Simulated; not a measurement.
Input file for the program:

Input:
```yaml
crystal:
  lattice:
    - [3.3492588364, 0.0, 0.0]
    - [-1.6746294182, 2.9005432362, 0.0]
    - [0.0, 0.0, 37.0]
  periodic: [true, true, false]
  atoms:
    - { symbol: Cl, position: [0.3333333333, 0.6666666667, 0.4275849585] }
    - { symbol: Mo, position: [0.6666666667, 0.3333333333, 0.4750233767] }
    - { symbol: C, position: [0.0, 0.0, 0.5] }
    - { symbol: Mo, position: [0.3333333333, 0.6666666667, 0.5249766233] }
    - { symbol: Cl, position: [0.6666666667, 0.3333333333, 0.5724150415] }
kpoints:
  mp_grid: { grid: [6, 6, 1] }
hamiltonian:
  xc: hse06
  pseudopotentials: { kind: paw }
scf:
  n_extra_bands: 6
  occupations: { method: fixed }
output:
  eigenvalues: true
  eigenstates:
    e_range: [-9.0, 4.2]
    kpoints:
      - [0.0, 0.0, 0.0]  # VBM
      - [-0.127604, 0.255208, 0.0]  # CBM
      - [0.0, 0.0, 0.0]  # GAMMA
      - [0.5, 0.0, 0.0]  # M
      - [0.3333333333, 0.3333333333, 0.0]  # K
```

Output (shortened):

```
Pseudopotential: Cl, paw, valence charge 7
Pseudopotential: Mo, paw, valence charge 14
Pseudopotential: C, paw, valence charge 4
Functional definition: HSE06
davidson cushion auto → on  (no smearing: the cushion is to keep the highest requested band from converging to the state above it …
Crystal: 5 atoms, lattice volume = 359.443 Å³
Basis set: ecut = 420 eV, 7119 PW (Γ)
Bands: 29, of which v1, the nominal top of the filled ones, is band 23 counted from 1 (22 counted from 0)
Symmetry: 12 space group operations
Space group: P-3m1 (ITA 164), of the structure as read, at distance tolerance 7.1e-5 Å
k-points: 7 of 36
SCF iter   1: F=—  HF=-12324.146005 eV  |F-HF|=—  |Δ(HF+E_count)|=         —  Δρ=7.46e-3  dr2=5.44e-1  ethr=1.77e-3  ⟨swp⟩=10.1  Hψ=998  notcnv=0
preconditioner: auto → none
SCF iter   2: F=—  HF=-12324.354854 eV  |F-HF|=—  |Δ(HF+E_count)|=   2.09e-1  Δρ=8.90e-3  dr2=1.65e0  ethr=1.18e-3  ⟨swp⟩=4.9  Hψ=606  notcnv=0  defer=4  recentre
iter 3 solved again at ethr=4.47e-5 eV; its pass at ethr=1.18e-3 eV (dr2=2.06e-2 eV) is discarded
SCF iter   3: F=—  HF=-12324.064976 eV  |F-HF|=—  |Δ(HF+E_count)|=   2.90e-1  Δρ=3.52e-3  dr2=2.09e-2  ethr=4.47e-5  ⟨swp⟩=3.9  Hψ=1074  notcnv=0
SCF iter   4: F=—  HF=-12324.065985 eV  |F-HF|=—  |Δ(HF+E_count)|=   1.01e-3  Δρ=1.06e-3  dr2=7.12e-3  ethr=4.47e-5  ⟨swp⟩=3.3  Hψ=480  notcnv=0  defer=2
SCF iter   5: F=—  HF=-12324.064618 eV  |F-HF|=—  |Δ(HF+E_count)|=   1.37e-3  Δρ=3.57e-4  dr2=7.69e-4  ethr=1.55e-5  ⟨swp⟩=3.3  Hψ=473  notcnv=0  defer=2
SCF iter   6: F=—  HF=-12324.064547 eV  |F-HF|=—  |Δ(HF+E_count)|=   7.09e-5  Δρ=1.09e-4  dr2=3.99e-5  ethr=1.67e-6  ⟨swp⟩=4.6  Hψ=605  notcnv=0  defer=2
SCF iter   7: F=—  HF=-12324.064553 eV  |F-HF|=—  |Δ(HF+E_count)|=   5.89e-6  Δρ=4.33e-5  dr2=1.00e-5  ethr=8.67e-8  ⟨swp⟩=4.3  Hψ=541  notcnv=0  defer=3
SCF iter   8: F=-12324.064552 eV  HF=-12324.064552 eV  |F-HF|=1.50e-7  |Δ(HF+E_count)|=   7.97e-7  Δρ=8.18e-6  dr2=2.50e-7  ethr=2.18e-8  ⟨swp⟩=3.9  Hψ=561  notcnv=0  defer=2
SCF 1 stopped early in 8 iterations: F = -12324.064552 eV  dr2 = 2.50e-7
Crystal: 5 atoms, lattice volume = 359.443 Å³
Exchange kernel: α = 0.2500, screened, ω = 0.2079 Å⁻¹, Wigner–Seitz truncation, v(0) = 1045.4895 eV·Å³, q-mesh 6×6×1, nearest image of the exchange supercell L …
Frozen-core exchange: fock
SCF iter   1: F=—  HF=-12329.254250 eV  |F-HF|=—  |Δ(HF+E_count)|=         —  Δρ=4.96e-3  dr2=1.23e-1  ethr=5.43e-9  ⟨swp⟩=15.3  Hψ=1540  notcnv=0
preconditioner: auto → none
SCF iter   2: F=—  HF=-12329.222791 eV  |F-HF|=—  |Δ(HF+E_count)|=   3.15e-2  Δρ=2.18e-3  dr2=2.29e-2  ethr=5.43e-9  ⟨swp⟩=9.9  Hψ=1338  notcnv=0  defer=9
SCF iter   3: F=—  HF=-12329.241670 eV  |F-HF|=—  |Δ(HF+E_count)|=   1.89e-2  Δρ=1.31e-3  dr2=4.30e-3  ethr=5.43e-9  ⟨swp⟩=8.7  Hψ=1159  notcnv=0
SCF iter   4: F=—  HF=-12329.240540 eV  |F-HF|=—  |Δ(HF+E_count)|=   1.13e-3  Δρ=4.16e-4  dr2=8.07e-4  ethr=5.43e-9  ⟨swp⟩=7.1  Hψ=997  notcnv=0  defer=5
SCF iter   5: F=—  HF=-12329.243396 eV  |F-HF|=—  |Δ(HF+E_count)|=   2.86e-3  Δρ=4.51e-4  dr2=7.69e-4  ethr=5.43e-9  ⟨swp⟩=7.0  Hψ=981  notcnv=0  defer=7
SCF iter   6: F=—  HF=-12329.243186 eV  |F-HF|=—  |Δ(HF+E_count)|=   2.10e-4  Δρ=9.57e-5  dr2=8.76e-5  ethr=5.43e-9  ⟨swp⟩=6.4  Hψ=869  notcnv=0  defer=1
SCF iter   7: F=-12329.243372 eV  HF=-12329.243383 eV  |F-HF|=1.11e-5  |Δ(HF+E_count)|=   1.97e-4  Δρ=1.24e-4  dr2=3.16e-5  ethr=5.43e-9  ⟨swp⟩=6.3  Hψ=807  notcnv=0  defer=3
SCF 2 stopped early in 7 iterations: F = -12329.243372 eV  dr2 = 3.16e-5
hybrid outer 1: dexx = +3.440e-2 eV, tail = 1.14e-4 eV
Crystal: 5 atoms, lattice volume = 359.443 Å³
Exchange kernel: α = 0.2500, screened, ω = 0.2079 Å⁻¹, Wigner–Seitz truncation, v(0) = 1045.4895 eV·Å³, q-mesh 6×6×1, nearest image of the exchange supercell L …
Frozen-core exchange: fock
SCF iter   1: F=—  HF=-12329.243440 eV  |F-HF|=—  |Δ(HF+E_count)|=         —  Δρ=7.87e-5  dr2=9.31e-6  ethr=1.24e-6  ⟨swp⟩=3.6  Hψ=469  notcnv=0
preconditioner: auto → none
SCF iter   2: F=—  HF=-12329.243442 eV  |F-HF|=—  |Δ(HF+E_count)|=   2.43e-6  Δρ=4.78e-5  dr2=2.57e-6  ethr=1.72e-8  ⟨swp⟩=4.9  Hψ=612  notcnv=0  defer=5
SCF iter   3: F=—  HF=-12329.243442 eV  |F-HF|=—  |Δ(HF+E_count)|=   1.43e-7  Δρ=1.51e-5  dr2=1.51e-6  ethr=5.24e-9  ⟨swp⟩=4.6  Hψ=619  notcnv=0  defer=6
SCF iter   4: F=—  HF=-12329.243442 eV  |F-HF|=—  |Δ(HF+E_count)|=   3.37e-7  Δρ=5.55e-6  dr2=3.84e-7  ethr=3.16e-9  ⟨swp⟩=4.1  Hψ=550  notcnv=0  defer=1
iter 5 solved again at ethr=5.42e-11 eV; its pass at ethr=7.91e-10 eV (dr2=2.49e-8 eV) is discarded
SCF iter   5: F=-12329.243442 eV  HF=-12329.243442 eV  |F-HF|=2.15e-8  |Δ(HF+E_count)|=   7.09e-8  Δρ=2.80e-6  dr2=2.83e-8  ethr=5.42e-11  ⟨swp⟩=3.4  Hψ=1033  notcnv=0  defer=1
SCF 3 converged in 5 iterations: F = -12329.243442 eV  dr2 = 2.83e-8
hybrid outer 2: dexx = +7.172e-6 eV, tail = 9.94e-8 eV, Δε = 5.88e-3 eV (about 2.35e-4 eV left of the loop's levels)
the search or the solves at the SCF's close seem to have found levels that the self-consistency loop had missed (the run counts 1) …
NSCF: frozen V_eff on 5 k-points
hybrid SCF converged: 2 outer / 12 inner (+8 warm-up), last move |dexx| = 7.17e-6 eV, tail = 9.94e-8 eV
Stability not checked (fock_operator)
Free energy (F): -12329.243443 eV
Frozen-core exchange: fock
Harris-Foulkes:  -12329.243443 eV  (|F-HF|=2.15e-8)
Internal energy: -12329.243443 eV  (E = F + TS)
E sigma→0 (E₀):  -12329.243443 eV
Fermi energy:    -4.833764 eV
--- Per-component energies (eV) ---
  E_band       = -1167.404019
  E_kinetic    = 1294.043554
  E_local      = -146055.937027  (includes V_loc(G=0)·N_el)
  E_nonlocal   = 366.815978
  E_hartree    = 72177.655007
  E_xc         = -505.178061
  E_vxc        = -606.494707  (∫ρ·V_xc dr)
  E_exx        = -123.170221  (= α·E_x^exact, valence–valence)
  E_paw        = -7825.197278  (= ΣΔE_a)
  E_vpaw       = -274.825102  (= ΣTr[D̂ρ^β])
  E_aug_tail   = 0.000281  (compensation charges beyond the density's cutoff)
  E_ewald      = 68342.842333
  E_core_change = -1.118007  (= ΣΔE_core)
  E_smearing   =  0.000000  (= −TS)
  E_closure    =  0.000000  (closes the sum)
  Σ components = -12329.243443   (vs F -12329.243443, Δ=1.82e-12)
  [band-id]    e_kinetic+e_local+e_nonlocal+2·e_hartree+e_vxc+2·e_exx+e_vpaw+e_augmentation_tail = -1167.427451   (vs E_band -1167.404019, Δ=-2.34e-2)
--- Band table (eV; the first three rows and the last of 7) ---
  k-point 0: bands = ["-70.7032", "-70.4544", "-43.7716", "-43.3514", "-43.3514", "-43.0530", "-43.0530", "-42.9001", "-24.0000", "-23.8893", "-18.5894", "-13.3291", "-12.0072", "-12.0072", "-10.8745", "-9.6637", "-9.2901", "-9.2901", "-8.4152", "-8.4152", …
  k-point 1: bands = ["-70.6827", "-70.4630", "-43.7711", "-43.4895", "-43.4059", "-43.0671", "-43.0318", "-42.8728", "-23.7994", "-23.7277", "-18.4424", "-12.8797", "-12.3834", "-11.6687", "-10.4362", "-10.1683", "-9.8696", "-9.5404", "-9.5181", "-9.0659", …
  k-point 2: bands = ["-70.6331", "-70.4887", "-43.8074", "-43.6949", "-43.4973", "-43.0588", "-43.0068", "-42.8842", "-23.3914", "-23.3796", "-18.1810", "-12.7772", "-11.8747", "-11.7113", "-11.3501", "-11.1597", "-9.9485", "-9.6939", "-9.4941", "-9.2771", …
  k-point 6: bands = ["-70.5519", "-70.5519", "-43.7452", "-43.7452", "-43.7403", "-43.0930", "-42.9304", "-42.9304", "-23.0835", "-23.0835", "-17.9429", "-11.9868", "-11.9197", "-11.8776", "-11.8776", "-11.0834", "-11.0834", "-10.2887", "-10.2887", …
  the weakly bound empty levels are not read free of the cell's end (exact_exchange)
```

Cost: roughly 12 core-minutes on shared cores.

The points marked VBM and CBM come from a semilocal run.

The layer was typed in or built on a layer type; whether it exists free-standing was not checked. The cell was relaxed with r²SCAN+D4 under the symmetry of its start; its stability against distortions is not shown here. The run is not spin-polarised. Scalar-relativistic: spin–orbit coupling is off unless named, which matters more the heavier the elements.

Potentials: the later of the program's two PAW sets.

The program is a plane-wave DFT code.
